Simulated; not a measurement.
Method: PBEsol, scalar-relativistic; no spin polarisation; PAW, 600 eV, Γ-centred 8×8×4 mesh, 0.05 eV Gaussian smearing; PAW files: the program's generated set soft_2.

A crystal of composition XP, relaxed at this level of theory, gives this pattern between 10° and 80°.

Cu Kα1 powder pattern (kinematic, no thermal factors).
| 2θ (°) | relative intensity |
| --- | --- |
| 23.82 | 21 |
| 24.02 | 11 |
| 26.86 | 100 |
| 34.08 | 30 |
| 42.24 | 27 |
| 43.80 | 28 |
| 48.75 | 6 |
| 49.07 | 20 |
| 49.18 | 2 |
| 50.77 | 18 |
| 55.06 | 3 |
| 55.35 | 8 |
| 62.48 | 10 |
| 66.45 | 14 |
| 66.79 | 2 |
| 67.60 | 8 |
| 68.11 | 16 |
| 71.76 | 1 |
| 72.01 | 7 |
| 77.24 | 5 |
| 78.32 | 11 |

**Question.** Which lattice and cell does the pattern come from?

**Answer.** Hexagonal, space group P6_3/mmc (No. 194), a = 4.275 Å, b = 4.275 Å, c = 7.465 Å, α = 90.00°, β = 90.00°, γ = 120.00°. The line positions fix the lattice at most, not the space group, and lines under 1 % of the strongest aren't listed; this is the group of the computed cell.

The calculation on XP, where X is one element, gave:

* Band gap: zero (semimetal)
* Density of states at the Fermi level: about 0.04 states/(eV·atom) (so small a value isn't resolved on this mesh)
* f electrons (orthogonalised atomic orbitals): X 0.47
* Formation energy from the elements (0 K, uncorrected): -1.38 eV/atom
* Bulk modulus (Birch–Murnaghan): 69 GPa
* Pressure derivative B0′: 4.0

Sites: X on 2c, P on 2a.

**Question.** Which element is X?
A. Ac
B. Ra
C. Th
D. Pa

**Answer.** A. X is Ac, so the compound is AcP.

The cell came from substitution into a structure type; whether the compound takes it is for experiment to say.

These numbers lack spin–orbit coupling.

Wall-clock times with 4 atoms in the input, where recorded: PBEsol fixed-volume relaxation (4 runs), 20 to 30 s each; PBEsol single point, 36 s. They ran on 4 threads (processor not recorded). This isn't a like-for-like benchmark. The program was a development build.
